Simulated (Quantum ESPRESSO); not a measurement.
# Electric field gradients in N2

```xyz
4
Lattice="4.1672 0.0000 0.0000 -2.0836 3.6089 0.0000 0.0000 0.0000 7.0060" Properties=species:S:1:pos:R:3 pbc="T T T"
N      0.0000     2.4060     2.3045
N      2.0836     1.2030     4.7015
N      2.0836     1.2030     5.8075
N      0.0000     2.4060     1.1985
```
The cell comes from the Materials Project (a computed structure). It is N2 in P6₃/mmc; whether this form has been observed was not checked. Stability against distortions was not tested. Forces on the atoms reach 0.50 eV/Å at this level.

Convention: |Vzz| is the largest principal value, η_Q = (Vxx − Vyy)/Vzz, |C_Q| = |eQVzz/h|. Cores are frozen. Against all-electron runs on small test molecules, this scheme's |Vzz| missed by under 1 % on N. Static lattice: thermal averaging is not included.

Quadrupole moments taken as inputs (sizes, barn, from the tables of PySCF and pymatgen): ¹⁴N 0.0204.

Q: What do the calculations give at each independent site (field gradients by the PAW reconstruction of the field gradient on a scalar-relativistic PBE ground state (a modified build of Quantum ESPRESSO, JTH datasets), 25 Ha, k-mesh 6×6×3 through Γ)?

A: 
```tsv
site	site symmetry	Vzz (10²¹ V/m²)	η_Q	∣C_Q∣ (MHz)
N (atoms 1, 2, 3, 4)	3m	-11.67	0.00	5.76 (¹⁴N)
```
